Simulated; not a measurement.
Relaxed PbI2 (CdI2 type):

```
PbI2
1.0
    4.55930     0.00000     0.00000
   -2.27965     3.94847     0.00000
    0.00000     0.00000     6.97268
Pb I
1 2
Cartesian
  0.00000   0.00000   0.00000
  0.00000   2.63231   1.88904
  2.27965   1.31616   5.08364
```

In each cell atom 3 (I, nearest neighbour Pb at 3.240 Å; its periodic images, 4.6 Å or more away, move with it) moves by s·(0.000, 0.000, 1.000) (along Cartesian z), the rest being held.

Calculation: PBE-D3(BJ) (plane waves to 420 eV, PAW, scalar-relativistic). k mesh 7×7×4 (Γ-centred), Fermi-Dirac smearing 0.05 eV. The energy includes the smearing's −TS. Stress and pressure are positive under compression. PbI2 was relaxed with its symmetry unable to fall. Spin-orbit coupling is left out, though I and Pb are heavy. The PAW data are the program's earlier set. ΔE is measured from the undisplaced structure.

**Question.** Give the computed ΔE (meV/cell) and P (GPa) at s (Å) = -0.320, -0.256, -0.128, -0.064, 0.064, 0.128, 0.192, 0.320.

**Answer.** 
```csv
s (Å),ΔE (meV/cell),P (GPa)
-0.320,157.5,-1.40
-0.256,103.2,-1.20
-0.128,26.9,-0.68
-0.064,6.9,-0.36
0.064,7.0,0.40
0.128,28.6,0.84
0.192,65.2,1.31
0.320,185.1,2.38
```

(For displaced atoms, the force is minus the slope of the energy, and its curvature is a force constant, which sets phonon frequencies.)
